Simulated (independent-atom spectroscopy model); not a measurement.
**Photoelectron survey of Cs₃AlF₆**

Material: Cs₃AlF₆, density 4.424 g/cm³ (from a cell in the Crystallography Open Database). Simulated survey. Each area is atoms × Dirac-Hartree-Slater cross section × dipole angular factor (unpolarised light) × TPP-2M mean free path, with flat transmission and tabulated elemental binding energies, so there are no chemical shifts. The TPP-2M gap parameter is set to 0, which shortens the paths if the solid is an insulator. Listed are full shells bound by more than 14 eV, with kinetic energy above 150 eV and area above 1 % of the strongest (a doublet is listed only if both partners pass the cuts on binding and kinetic energy, and then whole if its stronger partner passes 1 %); Auger lines and the 2s levels of N, O and F are left out, and shallow levels are bands in real solids.

Conditions: photon energy 1486.7 eV, 54.7° between source and analyser.

| binding energy (eV) | assignment | relative intensity |
| --- | --- | --- |
| 22.7 | Cs 5s | 1.3 |
| 72.6 | Al 2p | 1.2 |
| 77.5 | Cs 4d5/2 | 21.1 |
| 79.8 | Cs 4d3/2 | 14.7 |
| 117.8 | Al 2s | 1.7 |
| 161.3 | Cs 4p3/2 | 16.6 |
| 172.4 | Cs 4p1/2 | 8.1 |
| 232.3 | Cs 4s | 6.7 |
| 685.4 | F 1s | 39.2 |
| 726.6 | Cs 3d5/2 | 100.0 |
| 740.5 | Cs 3d3/2 | 68.2 |
| 1003.0 | Cs 3p3/2 | 35.9 |
| 1071.0 | Cs 3p1/2 | 15.0 |
| 1211.0 | Cs 3s | 8.1 |
